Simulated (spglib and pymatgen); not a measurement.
Consider the following.

```xyz
2
Lattice="0.0000 2.8524 2.8524 2.8524 0.0000 2.8524 2.8524 2.8524 0.0000" Properties=species:S:1:pos:R:3 pbc="T T T"
Ca     0.0000     0.0000     0.0000
S      2.8524     2.8524     2.8524
```

Question: What is the symmetry of this crystal? Give space group, standard cell and sites.

Answer: Cubic, point group m-3m, Pearson symbol cF8, rock salt structure; the primitive cell holds 2 atoms. Sites, in one of the equivalent choices of origin:

Space group Fm-3m (No. 225); a = 5.705 Å, b = 5.705 Å, c = 5.705 Å, α = 90.00°, β = 90.00°, γ = 90.00°

| atom | site | symmetry | x | y | z |
|---|---|---|---|---|---|
| Ca | 4a | m-3m | 0.0000 | 0.0000 | 0.0000 |
| S | 4b | m-3m | 0.5000 | 0.5000 | 0.5000 |

Structure: Materials Project mp-1672, relaxed with DFT. (spglib and pymatgen; tolerance 0.01 Å.)
